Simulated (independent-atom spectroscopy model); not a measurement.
**Angle-resolved photoemission from 4.2 nm ZrN on Si**

Calculated: angle-resolved photoelectron peak ratio of a uniform film on a substrate, with effective attenuation lengths from TPP-2M inelastic mean free paths (nominal band gaps) corrected for elastic scattering by the single-scattering albedo, Dirac-Hartree-Slater cross sections, magic-angle geometry in the dipole approximation. Angles are from the surface normal. Film ZrN (6.57 g/cm³) on Si (2.33 g/cm³), photon energy 1486.7 eV, peaks Zr 3p3/2 (film) and Si 2s (substrate).

Attenuation lengths: 1.70 nm for the film peak in the film, 1.93 nm for the substrate peak in the film and 2.75 nm in the substrate.

The ratio is R = R∞·[1 − exp(−d/(L_f cos θ))]/exp(−d/(L_s cos θ)), with L_f and L_s the first two lengths and R∞ = 2.511 the ratio of the bulk signals, which holds the third.

```
emission angle (°)  film/substrate ratio
                 0                  20.3
                10                  21.1
                20                  23.7
                30                  29.3
                40                  41.4
                45                  53.0
                50                  72.8
                55                   110
```
